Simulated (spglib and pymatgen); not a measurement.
```cif
data_O2Pb2
_chemical_formula_sum 'Pb2 O2'
_space_group_name_H-M_alt 'P4/nmm :1'
_space_group_IT_number 129
_space_group_name_Hall 'P 4ab 2ab -1ab'
_cell_length_a 3.99951
_cell_length_b 3.99951
_cell_length_c 5.25982
_cell_angle_alpha 90.000
_cell_angle_beta 90.000
_cell_angle_gamma 90.000
loop_
_space_group_symop_operation_xyz
  'x, y, z'
  '-y+1/2, x+1/2, z'
  '-x, -y, z'
  'y+1/2, -x+1/2, z'
  'x+1/2, -y+1/2, -z'
  '-y, -x, -z'
  '-x+1/2, y+1/2, -z'
  'y, x, -z'
  '-x+1/2, -y+1/2, -z'
  'y, -x, -z'
  'x+1/2, y+1/2, -z'
  '-y, x, -z'
  '-x, y, z'
  'y+1/2, x+1/2, z'
  'x, -y, z'
  '-y+1/2, -x+1/2, z'
loop_
_atom_site_label
_atom_site_type_symbol
_atom_site_symmetry_multiplicity
_atom_site_Wyckoff_symbol
_atom_site_fract_x
_atom_site_fract_y
_atom_site_fract_z
_atom_site_occupancy
Pb1 Pb 2 c 0.50000 0.00000 0.22597 1
O1 O 2 a 0.00000 0.00000 0.00000 1
```

Problem. How many optical modes are there at Γ, of which symmetry, and which show in IR and Raman spectra?

Solution. Point group 4/mmm, 4 atoms in the primitive cell, 12 modes. Γ = A1g + B1g + 2Eg + 2A2u + 2Eu. Acoustic: A2u + Eu. IR active: A2u + Eu. Raman active: A1g + B1g + 2Eg. Silent: none. (Labels as in phonopy's character tables, standard setting.)

Structure: Materials Project mp-19921, relaxed with DFT. By spglib and pymatgen, symprec 0.01 Å.
